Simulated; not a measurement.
A starting guess for GaN:

```xyz
2
Lattice="0.0000 2.0684 2.0684 2.0684 0.0000 2.0684 2.0684 2.0684 0.0000" Properties=species:S:1:pos:R:3 pbc="T T T"
N      0.0000     0.0000     0.0000
Ga     2.0684     2.0684     2.0684
```

Task: What pressure does PBE in a plane-wave PAW code find here?

Result: 24.4 GPa.

Task: Cell and atoms are relaxed under the start's symmetry. What changes?

Result: The volume grows by 9.8 % and the energy changes by -61 meV/atom; space group Fm-3m. Structure at the end of this relaxation, on a 10×10×10 k-mesh:
```xyz
2
Lattice="0.0000 2.1339 2.1339 2.1339 0.0000 2.1339 2.1339 2.1339 0.0000" Properties=species:S:1:pos:R:3 pbc="T T T"
N      0.0000     0.0000     0.0000
Ga     2.1339     2.1339     2.1339
```

This is a known high-pressure phase of the composition, computed here at zero pressure and temperature. Symmetry was held in the PBE relaxation; its stability against distortions is not shown here.

Potentials: the later of the program's two PAW sets.
